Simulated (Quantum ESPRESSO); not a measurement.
```
CELL_PARAMETERS angstrom
      2.48296    -3.72670     0.00000
      2.48296     3.72670     0.00000
      0.00000     0.00000    13.99666
ATOMIC_POSITIONS crystal
  Hg 0.65651 0.34349 0.00125
  Hg 0.34349 0.65651 0.50125
  I  0.60265 0.39735 0.63110
  I  0.39735 0.60265 0.13110
  I  0.08497 0.91503 0.37094
  I  0.91503 0.08497 0.87094
```
Geometry: a computed entry of the Materials Project; it was not checked against measured cells. It is HgI2 in Cmc2₁; whether this form has been observed was not checked. Stability against distortions was not tested. Forces on the atoms reach 0.15 eV/Å at this level. The layers lie 3.4 Å apart; this gap hangs on dispersion, and neither it nor the stacking was checked against the measured crystal.

A lattice sum over point charges, one formal value an element (Hg +2, I -1), with no Sternheimer factor, costs far less than a self-consistent run. Taken along the main axis of each site's self-consistent tensor, it gives:

```
site             V along that axis, point charges (a.u.)
---------------  ---------------------------------------
Hg (atoms 1, 2)                                   -0.022
I1 (atoms 3, 4)                                    0.019
I2 (atoms 5, 6)                                    0.020
```

### Question
How do the values of PBE PAW (JTH datasets; density from pw.x of a modified build of Quantum ESPRESSO, gradients reconstructed from it by a script) compare?

### Answer
```csv
site,"Vzz, PAW (a.u.)",PAW over point charges
Hg,-5.779,270
I1,7.479,400
I2,7.297,370
```
  Cores are frozen. Hg, I had no test against all-electron runs. Spin–orbit coupling is left out, a limit on Hg, I.
